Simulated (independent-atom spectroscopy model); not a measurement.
**Microprobe k-ratios of RbGeCl₃**

Material: RbGeCl₃, density 2.846 g/cm³ (from a cell in the Crystallography Open Database). Simulated microprobe data: single-scattering Monte Carlo (8000 tracks, Dirac elastic cross sections, Joy-Luo stopping), k-ratios against notional pure-element standards, absorption on the way out, no fluorescence or Coster-Kronig feeding. H to Be give no line.

Input settings:

```yaml
task: "epma"
elements: ["Rb", "Ge", "Cl"]
counts: [1, 1, 3]
density: 2.846   # g/cm^3
beam_energy: 15.0   # keV
take_off_angle: 40   # deg
```

Beam 15 keV at normal incidence, take-off angle 40°.

```csv
line,mass share (%),k-ratio,k / mass fraction,escaping fraction,mean depth (nm)
Rb Lα,32.3,0.250,0.77,0.66,620
Ge Lα,27.4,0.234,0.85,0.64,640
Cl Kα,40.2,0.352,0.88,0.76,590
```

Run: 0.76 s of CPU time on 1 thread of Intel(R) Xeon(R) Processor @ 2.60GHz (shared host), peak memory 0.87 GiB. The time includes the standards where they had not yet been cached.
